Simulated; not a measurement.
**What DFT gives for MoRh$_{3}$**

```
Mo Rh
1.0
     2.77097    4.79946    0.00000
    -2.77097    4.79946    0.00000
     0.00000    0.00000    4.41852
Mo Rh
2 6
Direct
  0.33330 0.33340 0.25000
  0.66660 0.66670 0.75000
  0.83300 0.83300 0.25000
  0.16700 0.66600 0.75000
  0.33400 0.83300 0.25000
  0.16700 0.16700 0.75000
  0.83300 0.33400 0.25000
  0.66600 0.16700 0.75000
```

Single point with LDA, no spin polarisation. Cutoff 420 eV, PAW datasets, 7×7×8 Γ-centred k mesh, fermi-dirac filling (width 0.0835 eV).

Q: What does the stress say?

A: The pressure is -21.8 GPa (compression positive), so with the atoms held at these fractions the cell would first shrink. The principal stresses -23.1, -21.1, -21.1 GPa differ, so its shape would change too.

Q: Describe some of the short contacts.

A: Mo–Rh at 2.73 Å: least valence density 0.38 e/Å³ and ELF 0.30 there. Rh–Rh at 2.73 Å: least valence density 0.35 e/Å³ and ELF 0.28 there. Both are smooth PAW fields, read partly inside the augmentation spheres.

Q: What happens at the Fermi level?

A: It is a metal, with about 6.7 states/eV a cell as the mean within 0.25 eV of the Fermi level, mostly Rh d (75 %) and Mo d (20 %).

Q: What is the formation energy?

A: -0.20 eV an atom against the elements' usual phases (free molecules for gases, crystals otherwise, with no correction for O₂ or N₂), so it is bound against them; other compounds may still compete. Relaxing would lower it.

Q: Are the atoms at rest?

A: Nearly at rest: the largest force is 0.002 eV/Å.

Q: Give the Bader charges.

A: Bader charges in e: Mo +0.94, Rh -0.31. In the mean Mo gives up most and Rh takes most.

Origin: a database entry at a rescaled volume. Caveats: atoms or cell far from equilibrium.

Timing: the run behind this (8 atoms in its input) needed 85 s of wall time on one thread (processor not recorded). The program was a development build.
